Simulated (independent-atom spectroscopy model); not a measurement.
## X-ray reflectivity of GaN / Si

Simulated: specular X-ray reflectivity by Parratt recursion with Névot-Croce roughness and Henke factors; no beam divergence or background; θ is the grazing angle of incidence, not 2θ. Photon energy 8047.8 eV; layers from the top.

```csv
layer,density (g/cm³),thickness (nm),roughness of its top (nm)
GaN,5.45,44.1,0.23
Si,2.33,substrate,0.84
```

| θ (°) | log₁₀ R |
| --- | --- |
| 0.07 | 0.00 |
| 0.09 | -0.01 |
| 0.11 | -0.01 |
| 0.13 | -0.01 |
| 0.15 | -0.01 |
| 0.17 | -0.01 |
| 0.19 | -0.01 |
| 0.21 | -0.02 |
| 0.23 | -0.02 |
| 0.25 | -0.02 |
| 0.27 | -0.03 |
| 0.29 | -0.04 |
| 0.31 | -0.09 |
| 0.33 | -0.71 |
| 0.35 | -0.53 |
| 0.37 | -1.29 |
| 0.39 | -1.05 |
| 0.41 | -1.03 |
| 0.43 | -1.74 |
| 0.45 | -1.61 |
| 0.47 | -1.35 |
| 0.49 | -1.64 |
| 0.51 | -2.31 |
| 0.53 | -1.87 |
| 0.55 | -1.71 |
| 0.57 | -1.98 |
| 0.59 | -2.58 |
| 0.61 | -2.25 |
| 0.63 | -2.02 |
| 0.65 | -2.17 |
| 0.67 | -2.68 |
| 0.69 | -2.69 |
| 0.71 | -2.34 |
| 0.73 | -2.34 |
| 0.75 | -2.66 |
| 0.77 | -3.05 |
| 0.79 | -2.73 |
| 0.81 | -2.55 |
| 0.83 | -2.68 |
| 0.85 | -3.07 |
| 0.87 | -3.16 |
| 0.89 | -2.86 |
| 0.91 | -2.79 |
| 0.93 | -3.00 |
| 0.95 | -3.36 |
| 0.97 | -3.25 |
| 0.99 | -3.02 |
| 1.01 | -3.03 |
| 1.03 | -3.28 |
| 1.05 | -3.53 |

The reflectivity stays below one half from 0.33° on. Away from its ends the grid shows 9 minima deeper than 0.02 in log₁₀ R, and log₁₀ R is -3.5 at 1.05°.
